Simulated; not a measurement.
Values for one crystal, relaxed and computed with plane-wave PAW HSE06; other levels are named.

```yaml
volume_per_atom: 8.18 Å³
band_gap: 6.14 eV (indirect)
Bulk modulus (Birch–Murnaghan fit): 280 GPa
Pressure derivative B′: 3.9
conduction_band_minimum: at X (3 equivalent valleys)
smallest_direct_gap_on_the_standard_path: 7.35 eV
valence_band_maximum: at Γ
```

Problem. Which of these materials gives this?
A) MgSe, rock salt
B) CdO, rock salt
C) MgS, rock salt
D) AlN, rock salt

Solution. D, AlN, rock salt

Space group Fm-3m (rock salt). This is a known high-pressure phase of the composition, computed here at zero pressure and temperature. The cell was relaxed with HSE06 under the symmetry of its start; its stability against distortions is not shown here. The volume moved by -17 % from the start of the relaxation. The hybrid was solved on a coarse mesh, the path and, where they were found, the r²SCAN edge points; its band edges are the extreme levels among these.

Potentials: the later of the program's two PAW sets.
